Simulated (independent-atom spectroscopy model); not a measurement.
Calculated thin-foil intensities (RBEB ionisation, xraylib yields and rates) for an ideal detector. Only a fixed set of main lines is modelled (Kα, Kβ; from Sc Lℓ, Lη, Lα, Lβ1-4,6,15, Lγ1-3; from Gd Mα and Mβ, which are rough), and Siegbahn partners within 80 eV are merged at their weighted mean. Lines under 0.5 % are left out. Conditions: 300 keV beam, spectrum up to 20 keV.

Q: Which composition gives this spectrum?

```
energy (keV)  relative intensity
       0.615                 4.5
       0.628                 1.2
       0.705                42.1
       0.718                12.0
       0.792                 2.4
       1.037                 4.9
       1.068                 1.9
       1.188               100.0
       1.219                42.3
       1.291                 5.5
       1.645               100.0
       1.699                29.6
       6.400                60.3
       6.960                 2.6
       7.058                 8.1
       7.893                58.1
       8.139                0.66
       8.905                 4.8
       9.023                0.63
       9.023                25.0
       9.163                 6.2
       9.346                10.1
       9.876                89.8
      10.516                 4.5
      10.866                 2.7
      10.980                12.9
```

In this model the signal per atom, relative to the largest, is 0.603 for the peak at 6.400, 0.572 for the peak at 1.188, 1.00 for the peak at 1.645.

A. Hf₂Fe₂Ge₇
B. Hf₄Fe₄Ge₇
C. HfFe₆Ge₆
D. HfFeGe

A: B. Assignments: 0.615 Fe Lℓ, 0.628 Fe Lη, 0.705 Fe Lα1,2, 0.718 Fe Lβ1, 0.792 Fe Lβ3,4, 1.037 Ge Lℓ, 1.068 Ge Lη, 1.188 Ge Lα1,2, 1.219 Ge Lβ1, 1.291 Ge Lβ3,4, 1.645 Hf Mα1,2, 1.699 Hf Mβ, 6.400 Fe Kα1,2, 6.960 Hf Lℓ, 7.058 Fe Kβ1,3, 7.893 Hf Lα1,2, 8.139 Hf Lη, 8.905 Hf Lβ4, 9.023 Hf Lβ6, 9.023 Hf Lβ1, 9.163 Hf Lβ3, 9.346 Hf Lβ2,15, 9.876 Ge Kα1,2, 10.516 Hf Lγ1, 10.866 Hf Lγ2,3, 10.980 Ge Kβ1,3. Intensity over signal per atom gives Fe 60.3/0.603 ≈ 100, Ge 100.0/0.572 ≈ 170, Hf 100.0/1.00 ≈ 100, in the ratio 4 : 7 : 4.
